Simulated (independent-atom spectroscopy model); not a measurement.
**Sr₂NdBiO₆: X-ray fluorescence**

Material: Sr₂NdBiO₆, density 6.45 g/cm³ (from a DFT-relaxed cell). Calculated with the Sherman equation for a thick sample under monochromatic light: primary fluorescence only, ideal detector. Only a fixed set of main lines is modelled (Kα, Kβ; from Sc Lℓ, Lη, Lα, Lβ1-4,6,15, Lγ1-3; from Gd Mα and Mβ, which are rough), and Siegbahn partners within 80 eV are merged at their weighted mean. Lines under 1 keV or 0.3 % are left out.

Conditions: 17.479 keV photons, incidence 45°, take-off 45° from the surface.

```csv
energy (keV),assignment,relative intensity,depth (μm)
2.422,"Bi Mα1,2",0.65,0.69
2.525,Bi Mβ,0.41,0.76
5.228,"Nd Lα1,2",1.3,2.3
5.722,Nd Lβ1,0.95,2.8
9.419,Bi Lℓ,1.7,5.1
10.731,Bi Lα2,4.0,6.2
10.839,Bi Lα1,35.3,6.3
11.712,Bi Lη,0.68,7.0
12.480,Bi Lβ6,0.63,7.5
12.691,Bi Lβ4,2.2,7.7
12.976,"Bi Lβ2,15",9.6,7.9
13.024,Bi Lβ1,28.1,7.9
13.211,Bi Lβ3,2.5,8.0
14.142,"Sr Kα1,2",100.0,7.1
15.248,Bi Lγ1,5.7,7.8
15.582,Bi Lγ2,0.60,8.0
15.709,Bi Lγ3,0.70,8.1
15.832,"Sr Kβ1,3",16.5,7.4
16.085,Sr Kβ2,2.2,7.6
```

The depth is the 1/e sampling depth of each line in this geometry.

No peak is listed for O: its lines are not excited, lie outside the range or fall under the cut.
